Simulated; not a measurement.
A run. Input:

Input:
```yaml
crystal:
  lattice:
    - [1.63452, -4.97009, 0.0]
    - [1.63452, 4.97009, 0.0]
    - [0.0, 0.0, 4.10231]
  atoms:
    - { symbol: Ta, position: [0.639, 0.361, 0.25] }
    - { symbol: Ag, position: [0.918, 0.082, 0.25] }
    - { symbol: Ta, position: [0.361, 0.639, 0.75] }
    - { symbol: Ag, position: [0.082, 0.918, 0.75] }
kpoints:
  mp_grid: { grid: [11, 11, 8] }
basis: { xc_grid: 2 }
hamiltonian:
  xc: pbe
  pseudopotentials: { kind: paw }
scf:
  occupations: { method: gaussian, width: 0.1 }
relax:
  f_tol: 0.02
  max_steps: 150
  cell: {}
output: { eigenvalues: true }
```

Output (shortened):

```
Pseudopotential: Ta, paw, valence charge 13
Pseudopotential: Ag, paw, valence charge 19
Functional definition: PBE
Crystal: 4 atoms, lattice volume = 66.652 Å³
Basis set: ecut = 420 eV, 1301 PW (Γ), exchange–correlation on 72×72×60 points (8 copies of the dense FFT grid, shifted against one another)
Bands: 39, of which v1, the nominal top of the filled ones, is band 32 counted from 1 (31 counted from 0)
Symmetry: 8 space group operations
Space group: Cmcm (ITA 63), of the structure as read, at distance tolerance 4.1e-5 Å
k-points: 180 of 968
SCF 1 converged in 6 iterations: F = -35041.835752 eV  dr2 = 5.52e-8
relax step   1: F+E_penalty+E_count = -35041.83575248 eV  Δ(F+E_penalty+E_count) = +0.000e0 eV  max|allowed force component| = 2.381e0 eV/Å  Δτ_max = 0.0000 Å  P = +22.280 GPa  Ω = 66.652 Å³  (6 SCF iters, dr2 threshold 1.00e-7 eV, accepted)
Crystal: 4 atoms, lattice volume = 74.915 Å³
Basis set: ecut = 420 eV, 1463 PW (Γ), exchange–correlation on 72×72×60 points (8 copies of the dense FFT grid, shifted against one another)
SCF 2 converged in 7 iterations: F = -35042.785505 eV  dr2 = 1.37e-7
relax step   2: F+E_penalty+E_count = -35042.78550511 eV  Δ(F+E_penalty+E_count) = -9.498e-1 eV  max|allowed force component| = 6.528e-1 eV/Å  Δτ_max = 0.1811 Å  P = -3.423 GPa  Ω = 74.915 Å³  energy of the carried Pulay correction = -3.602e-3 eV  (7 SCF …
Crystal: 4 atoms, lattice volume = 73.464 Å³
Basis set: ecut = 420 eV, 1431 PW (Γ), exchange–correlation on 72×72×60 points (8 copies of the dense FFT grid, shifted against one another)
SCF 3 converged in 7 iterations: F = -35043.333059 eV  dr2 = 1.63e-7
relax step   3: F+E_penalty+E_count = -35043.33305911 eV  Δ(F+E_penalty+E_count) = -5.476e-1 eV  max|allowed force component| = 7.761e-1 eV/Å  Δτ_max = 0.1168 Å  P = -1.541 GPa  Ω = 73.464 Å³  energy of the carried Pulay correction = -3.000e-3 eV  (7 SCF …
Crystal: 4 atoms, lattice volume = 72.217 Å³
Basis set: ecut = 420 eV, 1393 PW (Γ), exchange–correlation on 72×72×60 points (8 copies of the dense FFT grid, shifted against one another)
SCF 4 converged in 7 iterations: F = -35043.788306 eV  dr2 = 9.13e-8
relax step   4: F+E_penalty+E_count = -35043.78830587 eV  Δ(F+E_penalty+E_count) = -4.552e-1 eV  max|allowed force component| = 8.452e-1 eV/Å  Δτ_max = 0.1090 Å  P = +0.858 GPa  Ω = 72.217 Å³  energy of the carried Pulay correction = -2.473e-3 eV  (7 SCF …
Crystal: 4 atoms, lattice volume = 70.983 Å³
Basis set: ecut = 420 eV, 1385 PW (Γ), exchange–correlation on 72×72×60 points (8 copies of the dense FFT grid, shifted against one another)
SCF 5 converged in 7 iterations: F = -35044.120543 eV  dr2 = 3.70e-8
relax step   5: F+E_penalty+E_count = -35044.12054333 eV  Δ(F+E_penalty+E_count) = -3.322e-1 eV  max|allowed force component| = 6.481e-1 eV/Å  Δτ_max = 0.0533 Å  P = +2.223 GPa  Ω = 70.983 Å³  energy of the carried Pulay correction = -1.942e-3 eV  (7 SCF …
Crystal: 4 atoms, lattice volume = 70.102 Å³
Basis set: ecut = 420 eV, 1373 PW (Γ), exchange–correlation on 72×72×60 points (8 copies of the dense FFT grid, shifted against one another)
SCF 6 converged in 6 iterations: F = -35044.331047 eV  dr2 = 2.32e-7
relax step   6: F+E_penalty+E_count = -35044.33104671 eV  Δ(F+E_penalty+E_count) = -2.105e-1 eV  max|allowed force component| = 2.005e-1 eV/Å  Δτ_max = 0.0369 Å  P = +2.602 GPa  Ω = 70.102 Å³  energy of the carried Pulay correction = -1.557e-3 eV  (6 SCF …
Crystal: 4 atoms, lattice volume = 71.028 Å³
Basis set: ecut = 420 eV, 1389 PW (Γ), exchange–correlation on 72×72×60 points (8 copies of the dense FFT grid, shifted against one another)
SCF 7 converged in 6 iterations: F = -35044.343654 eV  dr2 = 8.39e-8
relax step   7: F+E_penalty+E_count = -35044.34365390 eV  Δ(F+E_penalty+E_count) = -1.261e-2 eV  max|allowed force component| = 1.610e-1 eV/Å  Δτ_max = 0.0203 Å  P = -0.076 GPa  Ω = 71.028 Å³  energy of the carried Pulay correction = -1.961e-3 eV  (6 SCF …
Crystal: 4 atoms, lattice volume = 71.096 Å³
Basis set: ecut = 420 eV, 1397 PW (Γ), exchange–correlation on 72×72×60 points (8 copies of the dense FFT grid, shifted against one another)
SCF 8 converged in 6 iterations: F = -35044.346769 eV  dr2 = 8.95e-9
relax step   8: F+E_penalty+E_count = -35044.34676932 eV  Δ(F+E_penalty+E_count) = -3.115e-3 eV  max|allowed force component| = 2.514e-2 eV/Å  Δτ_max = 0.0091 Å  P = -0.094 GPa  Ω = 71.096 Å³  energy of the carried Pulay correction = -1.991e-3 eV  (6 SCF …
Crystal: 4 atoms, lattice volume = 70.980 Å³
SCF 9 converged in 6 iterations: F = -35044.347219 eV  dr2 = 2.03e-9
relax step   9: F+E_penalty+E_count = -35044.34721884 eV  Δ(F+E_penalty+E_count) = -4.495e-4 eV  max|allowed force component| = 1.847e-2 eV/Å  Δτ_max = 0.0017 Å  P = +0.120 GPa  Ω = 70.980 Å³  energy of the carried Pulay correction = -1.941e-3 eV  (6 SCF …
Crystal: 4 atoms, lattice volume = 71.031 Å³
SCF 10 converged in 6 iterations: F = -35044.347299 eV  dr2 = 2.93e-10
relax step  10: F+E_penalty+E_count = -35044.34729893 eV  Δ(F+E_penalty+E_count) = -8.009e-5 eV  max|allowed force component| = 3.371e-3 eV/Å  Δτ_max = 0.0014 Å  P = +0.022 GPa  Ω = 71.031 Å³  energy of the carried Pulay correction = -1.963e-3 eV  (6 SCF …
Crystal: 4 atoms, lattice volume = 71.040 Å³
SCF 11 converged in 6 iterations: F = -35044.347299 eV  dr2 = 1.14e-11
relax step  11: F+E_penalty+E_count = -35044.34729868 eV  Δ(F+E_penalty+E_count) = +2.531e-7 eV  max|allowed force component| = 1.275e-3 eV/Å  Δτ_max = 0.0003 Å  P = +0.002 GPa  Ω = 71.040 Å³  energy of the carried Pulay correction = -1.967e-3 eV  (6 SCF …
Crystal: 4 atoms, lattice volume = 71.040 Å³
Basis set: ecut = 420 eV, 1389 PW (Γ), exchange–correlation on 80×80×64 points (8 copies of the dense FFT grid, shifted against one another)
SCF 12 converged in 7 iterations: F = -35044.365956 eV  dr2 = 1.68e-12
relax step  12: F+E_penalty+E_count = -35044.36595578 eV  Δ(F+E_penalty+E_count) = -1.866e-2 eV  max|allowed force component| = 2.461e-3 eV/Å  Δτ_max = 0.0000 Å  P = +0.449 GPa  Ω = 71.040 Å³  stress off target by 9.44e-1 GPa  SCF on the basis re-selected at …
Crystal: 4 atoms, lattice volume = 71.262 Å³
Basis set: ecut = 420 eV, 1397 PW (Γ), exchange–correlation on 80×80×64 points (8 copies of the dense FFT grid, shifted against one another)
SCF 13 converged in 6 iterations: F = -35044.366854 eV  dr2 = 5.83e-9
relax step  13: F+E_penalty+E_count = -35044.36685361 eV  Δ(F+E_penalty+E_count) = -8.978e-4 eV  max|allowed force component| = 2.217e-3 eV/Å  Δτ_max = 0.0021 Å  P = +0.079 GPa  Ω = 71.262 Å³  energy of the carried Pulay correction = -8.892e-5 eV  (6 SCF …
Crystal: 4 atoms, lattice volume = 71.309 Å³
SCF 14 converged in 6 iterations: F = -35044.366869 eV  dr2 = 4.36e-11
relax step  14: F+E_penalty+E_count = -35044.36686942 eV  Δ(F+E_penalty+E_count) = -1.582e-5 eV  max|allowed force component| = 9.288e-4 eV/Å  Δτ_max = 0.0007 Å  P = +0.007 GPa  Ω = 71.309 Å³  energy of the carried Pulay correction = -1.076e-4 eV  (6 SCF …
Crystal: 4 atoms, lattice volume = 71.309 Å³
SCF 15 converged in 8 iterations: F = -35044.366979 eV  dr2 = 3.80e-16
relax step  15: F+E_penalty+E_count = -35044.36697872 eV  Δ(F+E_penalty+E_count) = -1.093e-4 eV  max|allowed force component| = 9.161e-4 eV/Å  Δτ_max = 0.0000 Å  P = +0.006 GPa  Ω = 71.309 Å³  stress off target by 8.04e-3 GPa  SCF on the basis re-selected at …
SCF converged after 8 iterations
Stability not checked: this state was not tested for a lower state beside it, because too few of the mixer's solves of this state at the end of the SCF gave a …
Free energy (F): -35044.366979 eV
Harris-Foulkes:  -35044.366979 eV  (|F-HF|=7.28e-12)
Internal energy: -35044.352637 eV  (E = F + TS)
E sigma→0 (E₀):  -35044.359808 eV
Entropy (-TS):   -0.014341 eV (-3.585 meV/atom)
Fermi energy:    17.993816 eV
--- Per-component energies (eV) ---
  E_band       = -695.550149
  E_kinetic    = 1782.774838
  E_local      = -6068.322428  (includes V_loc(G=0)·N_el)
  E_nonlocal   = 184.776043
  E_hartree    = 2662.660205
  E_xc         = -807.012472
  E_vxc        = -878.543797  (∫ρ·V_xc dr)
  E_paw        = -24592.597062  (= ΣΔE_a)
  E_vpaw       = -1041.556149  (= ΣTr[D̂ρ^β])
  E_aug_tail   = 0.000936  (compensation charges beyond the density's cutoff)
  E_ewald      = -8206.632697
  E_smearing   = -0.014341  (= −TS)
  E_closure    =  0.000000  (closes the sum)
  Σ components = -35044.366979   (vs F -35044.366979, Δ=0.00e0)
--- Forces (eV/Å), atoms counted from 1 ---
  atom   1  Ta     0.00000000     0.00091608     0.00000000
  atom   2  Ag     0.00000000    -0.00022783     0.00000000
  atom   3  Ta     0.00000000    -0.00091608     0.00000000
  atom   4  Ag     0.00000000     0.00022783     0.00000000
  max |Σ_I F_I| component: 2.17e-19 eV/Å
--- Stress (GPa, compression-positive) ---
        0.003035       0.000000       0.000000
        0.000000       0.008044       0.000000
        0.000000       0.000000       0.006665
  P = ⅓ Tr σ = 0.0059 GPa (0.059 kbar)
--- Band table (eV; the first three rows and the last of 180) ---
  k-point 0: bands = ["-74.4321", "-74.4183", "-49.7297", "-49.6911", "-37.9489", "-37.8947", "-37.8554", "-37.8329", "-37.7938", "-37.7801", "-16.4249", "-16.3800", "-16.2376", "-16.0316", "-15.5388", "-15.4481", "9.8923", "11.6384", "11.7354", "12.0065", …
  k-point 1: bands = ["-74.4315", "-74.4188", "-49.7283", "-49.6926", "-37.9475", "-37.8977", "-37.8539", "-37.8328", "-37.7933", "-37.7806", "-16.4311", "-16.3856", "-16.2223", "-16.0361", "-15.5354", "-15.4516", "10.0468", "11.6604", "11.7223", "11.9799", …
  k-point 2: bands = ["-74.4300", "-74.4203", "-49.7241", "-49.6968", "-37.9431", "-37.9056", "-37.8500", "-37.8332", "-37.7918", "-37.7821", "-16.4412", "-16.4005", "-16.1861", "-16.0497", "-15.5256", "-15.4615", "10.4899", "11.6696", "11.7236", "11.9206", …
  k-point 179: bands = ["-74.4252", "-74.4252", "-49.7105", "-49.7105", "-37.9264", "-37.9264", "-37.8394", "-37.8394", "-37.7869", "-37.7869", "-16.4391", "-16.4391", "-16.1033", "-16.1033", "-15.4936", "-15.4936", "11.7516", "11.7516", "11.9566", "11.9566", …
--- Relaxed structure (13 steps of the walk, 13 accepted, 2 SCFs on fresh bases) ---
  F+E_penalty+E_count = -35044.36697872 eV   max|allowed force component| = 9.161e-4 eV/Å   (the final SCF, on the basis selected at the relaxed cell)
  cell:  # Å, volume = 71.3092 Å³
    - [1.3543508425429045, -5.778126013847196, 0.0]
    - [1.3543508425429045, 5.778126013847196, 0.0]
    - [0.0, 0.0, 4.556145857279448]
  atoms:
    - { symbol: Ta, position: [0.682436231809526, 0.31756376819047405, 0.25000000000000006] }
    - { symbol: Ag, position: [0.9359929030350438, 0.06400709696495627, 0.25000000000000006] }
    - { symbol: Ta, position: [0.31756376819047405, 0.682436231809526, 0.7500000000000002] }
    - { symbol: Ag, position: [0.06400709696495627, 0.9359929030350438, 0.7500000000000002] }
```

Cost: around 4 core-minutes (rough) on shared cores.

The start of the workflow was typed in or built on a structure type; neither database checked (COD, Materials Project) lists it. Its standing as an ambient phase is unchecked. The PBE relaxation kept the symmetry of its start; its stability against distortions is not shown here. No spin polarisation was allowed. Its formation energy is positive at this level, so the cell may be metastable or incomplete. Scalar-relativistic: spin–orbit coupling is off unless named, which matters more the heavier the elements.

Potentials: the later of the program's two PAW sets.

The program is a plane-wave DFT code.
